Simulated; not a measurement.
A starting guess for Mo:

```yaml
crystal:
  lattice:
    - [-1.57500, 1.57500, 1.57500]
    - [1.57500, -1.57500, 1.57500]
    - [1.57500, 1.57500, -1.57500]
  atoms:
    - { symbol: Mo, position: [0.00000, 0.00000, 0.00000] }
```

What pressure does plane-wave PAW PBEsol find here?

-5.0 GPa.

Cell and atoms are relaxed under the start's symmetry. What changes?

The volume shrinks by 1.8 % and the energy changes by -4 meV/atom; space group Im-3m. Structure at the end of this first relaxation, on a 15×15×15 k-mesh:
```yaml
crystal:
  lattice:
    - [-1.56543, 1.56543, 1.56543]
    - [1.56543, -1.56543, 1.56543]
    - [1.56543, 1.56543, -1.56543]
  atoms:
    - { symbol: Mo, position: [0.00000, 0.00000, 0.00000] }
```

The cell was relaxed with PBEsol under the symmetry of its start. No spin polarisation was allowed.

Potentials: the earlier of the program's two PAW sets. The files were generated under PBE; for other functionals the program regenerates the frozen cores, and for LDA and PBEsol the local potential too.
